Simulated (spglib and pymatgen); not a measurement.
Space group P6₃/mmc (No. 194); a = b = 4.505 Å, c = 5.451 Å, α = β = 90.00°, γ = 120.00°

```
atom  site  symmetry       x       y       z
----  ----  --------  ------  ------  ------
Ti      2d      -6m2  0.6667  0.3333  0.2500
Ti      2a      -3m.  0.0000  0.0000  0.0000
Ga      2c      -6m2  0.3333  0.6667  0.2500
```

Describe the stacking of atomic layers parallel to (100) and the surface mesh of an ideal cut.

Surface mesh 4.505 Å × 5.451 Å, angle 90.0°, area 24.56 Å². The stacking repeats (up to a lateral shift) every 3.902 Å. Layers (atoms within 0.1 Å grouped), per mesh:

| layer | height (Å) | atoms | gap to next (Å) |
|---|---|---|---|
| 1 | 0.00 | Ga Ti | 1.30 |
| 2 | 1.30 | Ga Ti | 1.30 |
| 3 | 2.60 | Ti2 | 1.30 |

The structure is the DFT-relaxed one (GGA, GGA+U or r2SCAN) of Materials Project entry mp-30671. Worked out with spglib and pymatgen to 0.01 Å.
